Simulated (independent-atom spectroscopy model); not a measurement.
**Ion backscattering of Y₂Ni₁₂As₇**

Material: Y₂Ni₁₂As₇, density 8.062 g/cm³ (from a DFT-relaxed cell). Calculated for a thin film: kinematic factor at the mean atomic weight, Rutherford cross section in the laboratory frame with L'Ecuyer screening, area = atoms × cross section. Energy loss, isotope splitting and nuclear resonances are left out, resolution is ideal, and atoms about as light as the ion give no peak.

Input settings:

```yaml
task: "rbs"
elements: ["Y", "Ni", "As"]
counts: [2, 12, 7]
density: 8.062   # g/cm^3
ion: "He"
ion_energy: 2.0   # MeV
scattering_angle: 120   # deg
```

Conditions: 2 MeV ⁴He ions, scattering angle 120°.

| energy (keV) | assignment | relative intensity | kinematic factor | cross section (b/sr) |
| --- | --- | --- | --- | --- |
| 1629 | Ni | 100.0 | 0.8147 | 1.79 |
| 1704 | As | 81.1 | 0.8518 | 2.49 |
| 1747 | Y | 32.4 | 0.8736 | 3.47 |
